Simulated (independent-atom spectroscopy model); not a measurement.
Calculated: angle-resolved photoelectron peak ratio of a uniform film on a substrate, with effective attenuation lengths from TPP-2M inelastic mean free paths (nominal band gaps) corrected for elastic scattering by the single-scattering albedo, Dirac-Hartree-Slater cross sections, magic-angle geometry in the dipole approximation. Angles are from the surface normal. Film Al₂O₃ (3.58 g/cm³) on SrTiO₃ (5.12 g/cm³), photon energy 1486.7 eV, peaks Al 2s (film) and Ti 2p3/2 (substrate).

Attenuation lengths: 2.92 nm for the film peak in the film, 2.29 nm for the substrate peak in the film and 1.69 nm in the substrate.

Question: The model is R = R∞·[1 − exp(−d/(L_f cos θ))]/exp(−d/(L_s cos θ)), with L_f and L_s the lengths of the film and substrate peaks in the film, and R∞ = 0.6433 the ratio of the two bulk signals. How thick is the film?

```
emission angle (°)  film/substrate ratio
                 0                 0.168
                10                 0.171
                20                 0.180
                30                 0.199
                40                 0.231
                45                 0.255
                50                 0.287
                55                 0.333
```

Answer: d = 0.64 nm. At normal emission 1 − exp(−d/L_f) = 0.197 and exp(−d/L_s) = 0.756, which gives R ≈ 0.168.
